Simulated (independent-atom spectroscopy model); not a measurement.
## Microprobe k-ratios of PdSe₂O₅

Material: PdSe₂O₅, density 4.931 g/cm³ (from a cell in the Crystallography Open Database). Simulated microprobe data: single-scattering Monte Carlo (8000 tracks, Dirac elastic cross sections, Joy-Luo stopping), k-ratios against notional pure-element standards, absorption on the way out, no fluorescence or Coster-Kronig feeding. H to Be give no line. Absorption of lines under 1 keV comes from tables that are poor there, so their k-ratios are uncertain by tens of per cent; lines near an edge of the matrix are ill-defined too.

Input settings:

```yaml
task: "epma"
elements: ["Pd", "Se", "O"]
counts: [1, 2, 5]
density: 4.931   # g/cm^3
beam_energy: 20.0   # keV
take_off_angle: 40   # deg
```

Beam 20 keV at normal incidence, take-off angle 40°.

```
 line  mass share (%)  k-ratio  k / mass fraction  escaping fraction  mean depth (nm)
Pd Lα            30.9    0.256               0.83               0.72              560
Se Lα            45.9    0.322               0.70               0.48              600
 O Kα            23.2   0.0584               0.25               0.11              630
```

Run: 0.70 s of CPU time on 1 thread of Intel(R) Xeon(R) Processor @ 2.60GHz (shared host), peak memory 0.87 GiB. The time includes the standards where they had not yet been cached.
